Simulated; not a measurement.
MgSe (wurtzite, space group No. 186) at seven volumes, HSE06 in a plane-wave PAW code, shape and atoms relaxed at each. One row is withheld.

```csv
V (Å³/atom),P (GPa),gap on the k-mesh (eV)
24.007,5.55,4.04
24.798,3.42,3.91
25.590,1.58,3.76
26.381,-0.01,3.61
27.173,-1.36,3.47
27.964,?,?
28.755,-3.54,3.23
```

Problem. Fit the shown pressures and predict the withheld one.

Solution. P = (3/2)B₀(x^(7/2) − x^(5/2))[1 + (3/4)(B′ − 4)(x − 1)] with x = (V₀/V)^(2/3). Least squares on the six rows gives V₀ = 26.380 Å³/atom, B₀ = 48.8 GPa, B′ = 3.99. At V = 27.964, x = 0.9619 and P = -2.53 GPa. The run itself gave -2.53 GPa.

Problem. Do the same for the gap.

Solution. A parabola in y = ln(V/V₀) gives E_g = 3.61 + (-4.6)y + (1)y² eV; at y = 0.0583 that is 3.35 eV. The run gave 3.34 eV.

Space group P6_3mc (wurtzite). The cell is a constructed one: a structure type filled with these elements; the Crystallography Open Database copy checked does not list it. COD files the formula under space group No. 225, so this cell is another polymorph or a model. Its standing as an ambient phase is unchecked. The HSE06 relaxation kept the symmetry of its start; its stability against distortions is not shown here. Spin–orbit coupling is left out wherever it is not named.

Potentials: the later of the program's two PAW sets.
